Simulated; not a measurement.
Collinear states of CrAuS$_{2}$

Theory: DFT r2SCAN, scalar-relativistic, plane waves, PAW.

```
CELL_PARAMETERS angstrom
1.77062 1.02227 7.10803
-1.77062 1.02227 7.10803
0.00000 -2.04454 7.10803
ATOMIC_POSITIONS crystal
Cr 0.50000 0.50000 0.50000
S 0.89232 0.89232 0.89232
S 0.10768 0.10768 0.10768
Au 0.00000 0.00000 0.00000
```

The plane-wave cutoff is 500 eV. The Γ-centred k-mesh is 12×12×12, the occupation rule is Gaussian smearing, 0.02 eV and the list of starting moments (μB, in atom order) is 3 0 0 0. The check for lower electronic states after the SCF is asked for but not made.

All runs keep this geometry, which stands near equilibrium for the lowest state (largest force there 0.012 eV/Å, pressure 0.0 GPa; forces reach 0.19 eV/Å in another state) and needn't be a stable compound; relaxing each order would shift the differences by some 18 meV/atom, going by the pressures and a bulk modulus of about 150 GPa. Site moments are spin moments in atom-centred spheres that scale with the neighbour distance. The states are those that the runs reached from these starts; a lower one can exist. No antiferromagnetic start is among these.

Problem. Starts tried: no spin; ferromagnetic. Which state comes out lowest, and what are the moments?

Solution. Of the states reached here, with no antiferromagnetic start among them, the lowest is ferromagnetic, reached from the start “ferromagnetic”, with site moments (μB) Cr +2.75, S -0.05 (×2).

```
        start ends energy above lowest (meV/atom) site moments (μB) gap on mesh (eV) P (GPa)
      no spin non-magnetic                             548          none over 0.05             metal     -6.8
ferromagnetic ferromagnetic                            0.00  Cr +2.75, S -0.05 (×2)              1.12      0.0
```

Cost: 2 runs of about 1.7 core-minutes in all, on Intel Xeon 6985P-C (Granite Rapids) (shared hosts).